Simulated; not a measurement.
**PaRe (CsCl-type structure)**

Computed with an electronic-structure code (plane waves, PAW, 420 eV cutoff): PBEsol, scalar-relativistic, collinear spin, Γ-centred 10×10×10 mesh, 0.05 eV Gaussian smearing; PAW files: the program's generated set soft_2.

```
CELL_PARAMETERS angstrom
3.41684 0.00000 0.00000
0.00000 3.41684 0.00000
0.00000 0.00000 3.41684
ATOMIC_POSITIONS crystal
Pa 0.00000 0.00000 0.00000
Re 0.50000 0.50000 0.50000
```

The start was a prototype's sites filled with these elements, not a measured cell.

Magnetic state: non-magnetic, site spin moments none.

The cell has space group Pm-3m (read at 0.01 Å). In it the stress is -0.12, -0.12, -0.12, 0.00, 0.00, 0.00 GPa and the largest force component 0.000 eV/Å. Each change below starts from this cell, without further relaxation. Stress is in GPa, positive in compression, in the order xx, yy, zz, yz, xz, xy; energies are counted from the cell above and are free energies with the smearing's entropy, which match forces and stress in a metal.

**Question.** One atom was moved along a Cartesian axis, and these forces appeared. Which atom, and about how far?
| atom | Fx (eV/Å) | Fy | Fz |
| --- | --- | --- | --- |
| Pa1 | 0.000 | -1.032 | 0.000 |
| Re2 | 0.000 | 1.032 | 0.000 |

**Answer.** Atom 1 (Pa) is moved by 0.20 Å along y; the energy changes by 112.1 meV per cell. Moving the other atom the opposite way is the same thing.

**Question.** What stress follows from an engineering strain of -1 % in yz, atoms carried along?

**Answer.** -0.10, -0.12, -0.12, 0.03, 0.00, 0.00 GPa; the energy changes by 0.0 meV per cell. So small a shear stiffness is near an instability, and in a metal within what the mesh can shift.

No spin–orbit coupling, a notable omission for heavy elements. The starting moments died out; a magnetic state reached from other starts isn't excluded.

Run times: 3 timed runs behind this (inputs of 2 atoms) needed 9.3 to 13 s of wall time each, on 4 threads (processor not recorded). The program was a development build.
